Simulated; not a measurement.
Input file for the program:

Input:
```yaml
crystal:
  lattice:
    - [-2.3194168571, 2.3194168571, 2.3194168571]
    - [2.3194168571, -2.3194168571, 2.3194168571]
    - [2.3194168571, 2.3194168571, -2.3194168571]
  atoms:
    - { symbol: B, position: [0.0, 0.25, 0.5] }
    - { symbol: B, position: [0.25, 0.5, 0.0] }
    - { symbol: B, position: [0.5, 0.0, 0.25] }
    - { symbol: B, position: [0.25, 0.25, 0.25] }
kpoints:
  mp_grid: { grid: [8, 8, 8] }
hamiltonian:
  xc: r2scan
  pseudopotentials: { paw: { folder: ./paw }, kind: paw }
scf:
  occupations: { method: gaussian, width: 0.01 }
relax:
  f_tol: 0.002
  max_steps: 60
  cell: { stress_tol: 0.015 }
output: { eigenvalues: true }
```

Output (shortened):

```
Pseudopotential: B, paw, valence charge 3
Functional definition: r2SCAN
Crystal: 4 atoms, lattice volume = 49.911 Å³
Basis set: ecut = 500 eV, 1253 PW (Γ), exchange–correlation on 120×120×120 points (64 copies of the dense FFT grid, shifted against one another)
Bands: 10, of which v1, the nominal top of the filled ones, is band 6 counted from 1 (5 counted from 0)
Symmetry: 24 space group operations
Space group: I4132 (ITA 214), of the structure as read, at distance tolerance 3.7e-5 Å
k-points: 29 of 512 (time reversal used)
SCF iter   1: F=—  HF=-625.214260 eV  |F-HF|=—  |Δ(HF+E_count)|=         —  Δρ=1.05e-1  dr2=5.79e0  dr2_τ=5.65e-1  ethr=3.10e-3  ⟨swp⟩=5.9  Hψ=1995  notcnv=0
preconditioner: auto → none
SCF iter   2: F=—  HF=-623.663977 eV  |F-HF|=—  |Δ(HF+E_count)|=    1.55e0  Δρ=3.76e-2  dr2=5.98e-1  dr2_τ=5.46e-3  ethr=3.10e-3  ⟨swp⟩=2.9  Hψ=881  notcnv=0
SCF iter   3: F=—  HF=-623.648668 eV  |F-HF|=—  |Δ(HF+E_count)|=   1.53e-2  Δρ=5.72e-3  dr2=8.17e-3  dr2_τ=4.91e-4  ethr=3.10e-3  ⟨swp⟩=3.2  Hψ=598  notcnv=0
SCF iter   4: F=—  HF=-623.656296 eV  |F-HF|=—  |Δ(HF+E_count)|=   7.63e-3  Δρ=1.89e-4  dr2=1.10e-5  dr2_τ=1.18e-6  ethr=6.81e-5  ⟨swp⟩=3.0  Hψ=658  notcnv=0
SCF iter   5: F=—  HF=-623.656332 eV  |F-HF|=—  |Δ(HF+E_count)|=   3.55e-5  Δρ=2.26e-5  dr2=2.33e-7  dr2_τ=2.94e-8  ethr=9.16e-8  ⟨swp⟩=2.0  Hψ=483  notcnv=0
SCF iter   6: F=-623.656332 eV  HF=-623.656332 eV  |F-HF|=3.01e-10  |Δ(HF+E_count)|=   2.07e-7  Δρ=2.43e-6  dr2=2.28e-9  dr2_τ=5.02e-11  ethr=8.33e-10  ⟨swp⟩=7.1  Hψ=1633  notcnv=0
SCF 1 converged in 6 iterations: F = -623.656332 eV  dr2 = 2.28e-9
relax step   1: F+E_penalty+E_count = -623.65633190 eV  Δ(F+E_penalty+E_count) = +0.000e0 eV  max|allowed force component| = 1.642e-16 eV/Å  Δτ_max = 0.0000 Å  P = +0.006 GPa  Ω = 49.911 Å³  (6 SCF iters, dr2 threshold 1.00e-7 eV, accepted)
Crystal: 4 atoms, lattice volume = 49.911 Å³
iter 1 solved again at ethr=3.07e-8 eV; its pass at ethr=3.10e-3 eV (dr2=3.69e-6 eV) is discarded
SCF iter   1: F=—  HF=-623.656332 eV  |F-HF|=—  |Δ(HF+E_count)|=         —  Δρ=2.58e-6  dr2=2.63e-9  dr2_τ=5.14e-11  ethr=3.07e-8  ⟨swp⟩=4.0  Hψ=3069  notcnv=0
preconditioner: auto → none
SCF iter   2: F=—  HF=-623.656332 eV  |F-HF|=—  |Δ(HF+E_count)|=   3.81e-7  Δρ=8.49e-7  dr2=1.94e-10  dr2_τ=4.06e-12  ethr=2.19e-11  ⟨swp⟩=2.9  Hψ=505  notcnv=0
SCF iter   3: F=—  HF=-623.656332 eV  |F-HF|=—  |Δ(HF+E_count)|=  3.56e-11  Δρ=2.04e-7  dr2=8.54e-12  dr2_τ=1.01e-12  ethr=1.61e-12  ⟨swp⟩=2.3  Hψ=459  notcnv=0
SCF iter   4: F=-623.656332 eV  HF=-623.656332 eV  |F-HF|=4.55e-13  |Δ(HF+E_count)|=  9.55e-12  Δρ=2.46e-8  dr2=3.74e-13  dr2_τ=1.82e-14  ethr=1.00e-12  ⟨swp⟩=6.1  Hψ=1235  notcnv=0
SCF 2 converged in 4 iterations: F = -623.656332 eV  dr2 = 3.74e-13
relax step   2: F+E_penalty+E_count = -623.65633190 eV  Δ(F+E_penalty+E_count) = -3.479e-10 eV  max|allowed force component| = 1.411e-16 eV/Å  Δτ_max = 0.0000 Å  P = +0.006 GPa  Ω = 49.911 Å³  stress off target by 5.92e-3 GPa  SCF on the basis re-selected at …
basis re-selected at this cell: Δ(F+E_penalty+E_count) = -3.479e-10 eV, ΔP = +0.000 GPa vs the last step
the relaxation is at rest under the 24 symmetry operations that the run kept from its start: a minimum is not shown …
SCF converged after 4 iterations
Stability not checked: this state was not tested for a lower state beside it, because too few of the mixer's solves of this state at the end of the SCF gave a …
Free energy (F): -623.656332 eV
Harris-Foulkes:  -623.656332 eV  (|F-HF|=4.55e-13)
Internal energy: -623.656332 eV  (E = F + TS)
E sigma→0 (E₀):  -623.656332 eV
Fermi energy:    3.267114 eV
--- Per-component energies (eV) ---
  E_band       = -26.179923
  E_kinetic    = 185.493093
  E_local      = -217.548914  (includes V_loc(G=0)·N_el)
  E_nonlocal   = 36.350663
  E_hartree    = 66.103395
  E_xc         = -122.846414
  E_vxc        = -159.289540  (∫ρ·V_xc dr)
  E_paw        = -318.970815  (= ΣΔE_a)
  E_vpaw       = -10.969011  (= ΣTr[D̂ρ^β])
  E_aug_tail   = 0.000002  (compensation charges beyond the density's cutoff)
  E_vtau       = 7.576987  (kinetic-family band-sum trace: ∫τ·v_τ [+ j·A + Jᵃ·Aᵃ] dr)
  E_ewald      = -252.163573
  E_core_change = -0.073769  (= ΣΔE_core)
  E_smearing   =  0.000000  (= −TS)
  E_closure    = 0.000000  (closes the sum)
  Σ components = -623.656332   (vs F -623.656332, Δ=0.00e0)
  [band-id]    e_kinetic+e_local+e_nonlocal+2·e_hartree+e_vxc+e_vpaw+e_augmentation_tail+e_vtau = -26.179931   (vs E_band -26.179923, Δ=-8.31e-6)
--- Forces (eV/Å), atoms counted from 1 ---
  atom   1  B      0.00000000     0.00000000     0.00000000
  atom   2  B      0.00000000     0.00000000     0.00000000
  atom   3  B      0.00000000     0.00000000     0.00000000
  atom   4  B      0.00000000     0.00000000     0.00000000
  max |Σ_I F_I| component: 2.68e-16 eV/Å
--- Stress (GPa, compression-positive) ---
        0.005919       0.000000       0.000000
        0.000000       0.005919       0.000000
        0.000000       0.000000       0.005919
  P = ⅓ Tr σ = 0.0059 GPa (0.059 kbar)
--- Band table (eV; the first three rows and the last of 29) ---
  k-point 0: bands = ["-8.8737", "-0.8304", "-0.8304", "-0.8304", "0.6370", "0.6370", "4.2233", "4.2233", "4.2233", "10.8327"]
  k-point 1: bands = ["-8.7228", "-2.0902", "-1.0877", "-0.1352", "0.5650", "0.8956", "4.2624", "4.4958", "4.6688", "11.2897"]
  k-point 2: bands = ["-8.2839", "-3.4875", "-1.5675", "0.0167", "0.3562", "1.1632", "4.6390", "5.1911", "5.7755", "11.2029"]
  k-point 28: bands = ["-5.1540", "-5.1540", "-5.1540", "-0.1646", "-0.1646", "-0.1646", "7.7718", "7.8453", "7.8453", "7.8453"]
--- Relaxed structure (1 steps of the walk, 1 accepted, 1 SCFs on fresh bases) ---
  F+E_penalty+E_count = -623.65633190 eV   max|allowed force component| = 1.411e-16 eV/Å   (the final SCF, on the basis selected at the relaxed cell)
  cell:  # Å, volume = 49.9110 Å³
    - [-2.3194168571, 2.3194168571, 2.3194168571]
    - [2.3194168571, -2.3194168571, 2.3194168571]
    - [2.3194168571, 2.3194168571, -2.3194168571]
  atoms:
    - { symbol: B, position: [0.0, 0.24999999999999994, 0.49999999999999994] }
    - { symbol: B, position: [0.24999999999999994, 0.49999999999999994, 0.0] }
    - { symbol: B, position: [0.49999999999999994, 0.0, 0.24999999999999994] }
    - { symbol: B, position: [0.25, 0.25, 0.25] }
```

Cost: very roughly 6 core-seconds on shared cores.

Space group I4_132. The start of the workflow was typed in or built on a structure type; neither database checked (COD, Materials Project) lists it. It is not the phase usual at ambient conditions (space group No. 166). The cell was relaxed with r²SCAN under the symmetry of its start; whether a distortion lowers the energy is not shown.

Potentials: the earlier of the program's two PAW sets. The files were generated under PBE; for other functionals the program regenerates the frozen cores, and for LDA and PBEsol the local potential too.

The program is a plane-wave DFT code.
